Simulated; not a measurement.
ZnCdTe2:
```
CELL_PARAMETERS angstrom
      2.21509     1.27889     7.28465
     -2.21509     1.27889     7.28465
      0.00000    -2.55777     7.28465
ATOMIC_POSITIONS crystal
  Zn 0.49934 0.49934 0.49934
  Cd 0.00161 0.00161 0.00161
  Te 0.12959 0.12959 0.12959
  Te 0.61948 0.61948 0.61948
```

Relaxed with PBEsol. Special points in fractions of this cell's reciprocal vectors: Γ (0.000, 0.000, 0.000); T (0.500, 0.500, 0.500); H2 (0.813, 0.187, 0.500); H0 (0.500, -0.187, 0.187); L (0.500, 0.000, 0.000); S0 (0.344, -0.344, 0.000); S2 (0.656, 0.000, 0.344); F (0.500, 0.000, 0.500).

**Question.** List the band energies nearest the valence-band maximum at these points for DFT-PBEsol with PAW potentials.

**Answer.** In eV from the valence-band maximum; about four levels below and three above (degenerate sets whole), none deeper than 8.9 eV; points with the same levels are listed once.

```
k                         below                above
--  ---------------------------  -------------------
Γ   -0.98 -0.98 -0.16 0.00 0.00  0.71 1.79 4.34 4.34
T       -0.78 -0.78 -0.31 -0.31  1.49 2.40 4.71 4.71
H2      -2.95 -2.66 -1.70 -1.60       2.87 3.01 4.74
L       -2.47 -2.38 -1.80 -1.33       2.42 3.14 4.33
S0      -3.05 -2.61 -1.78 -1.58       2.73 3.53 4.37
F       -2.15 -2.13 -0.95 -0.84       1.59 2.27 2.37
```

Space group R3m. The workflow started from a Materials Project entry (that database holds measured and hypothetical structures alike); the Crystallography Open Database copy checked does not list it. Its standing as an ambient phase is unchecked. The PBEsol relaxation kept the symmetry of its start; whether a distortion lowers the energy is not shown. Scalar-relativistic: spin–orbit coupling is off unless named, which matters more the heavier the elements.

Potentials: the later of the program's two PAW sets.
